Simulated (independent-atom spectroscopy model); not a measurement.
# Ion backscattering of Nb₂Co₂₁B₆

Material: Nb₂Co₂₁B₆, density 8.629 g/cm³ (from a DFT-relaxed cell). Simulated ion backscattering from a thin film (Rutherford cross sections with L'Ecuyer screening, mean atomic weights, no energy loss or resonances); ideal resolution, and atoms about as light as the ion give no peak.

Conditions: 0.2 MeV ¹H ions, scattering angle 165°.

```csv
energy (keV),assignment,relative intensity,kinematic factor,cross section (b/sr)
138.5,B,0.98,0.6925,0.822
187.0,Co,100.0,0.9350,23.9
191.7,Nb,21.6,0.9583,54.4
```

Question: How do the shares of the listed intensity compare with the atomic fractions?

Answer: Co: 81.6 % of the intensity, 72.4 % of the atoms; Nb: 17.6 % of the intensity, 6.9 % of the atoms; B: 0.8 % of the intensity, 20.7 % of the atoms. The Rutherford cross section grows roughly as Z².
